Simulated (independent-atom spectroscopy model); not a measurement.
Ion backscattering of CaGa₃Ni₂

Material: CaGa₃Ni₂, density 6.282 g/cm³ (from a DFT-relaxed cell). Simulated ion backscattering from a thin film (Rutherford cross sections with L'Ecuyer screening, mean atomic weights, no energy loss or resonances); ideal resolution, and atoms about as light as the ion give no peak.

Conditions: 2 MeV ⁴He ions, scattering angle 120°.

```
energy (keV)  assignment  relative intensity  kinematic factor  cross section (b/sr)
        1481          Ca                13.8            0.7403                 0.909
        1629          Ni                54.3            0.8147                  1.79
        1683          Ga               100.0            0.8416                  2.19
```

Question: How do the shares of the listed intensity compare with the atomic fractions?

Answer: Ga: 59.5 % of the intensity, 50.0 % of the atoms; Ni: 32.3 % of the intensity, 33.3 % of the atoms; Ca: 8.2 % of the intensity, 16.7 % of the atoms. The Rutherford cross section grows roughly as Z².
